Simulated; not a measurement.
BRh:
```xyz
2
Lattice="2.6805 0.0000 0.0000 0.0000 2.6805 0.0000 0.0000 0.0000 2.6805" Properties=species:S:1:pos:R:3 pbc="T T T"
Rh     0.0000     0.0000     0.0000
B      1.3403     1.3403     1.3403
```

Relaxed with PBEsol.

Question: Decompose the optical modes at the zone centre into irreducible representations, and say which are infrared and Raman allowed.

Answer: Point group m-3m: Γ_opt = T1u. Infrared: T1u. Raman: none.

Question: Assign frequencies (DFPT, DFT-PBEsol with PAW potentials).

Answer: T1u 179i cm⁻¹.

Space group Pm-3m (CsCl type). The cell is a constructed one: a structure type filled with these elements; neither database checked (COD, Materials Project) lists it. Whether it is the stable phase at ambient conditions was not checked. The cell was relaxed with PBEsol under the symmetry of its start. At this level the phase is dynamically unstable (imaginary phonons). The run is not spin-polarised. As this level gives no gap, phonon frequencies hold no LO–TO term and depend on the k-mesh and smearing (Fermi–Dirac, 0.1 eV here).

Potentials: the earlier of the program's two PAW sets. The files were generated under PBE; for other functionals the program regenerates the frozen cores, and for LDA and PBEsol the local potential too.
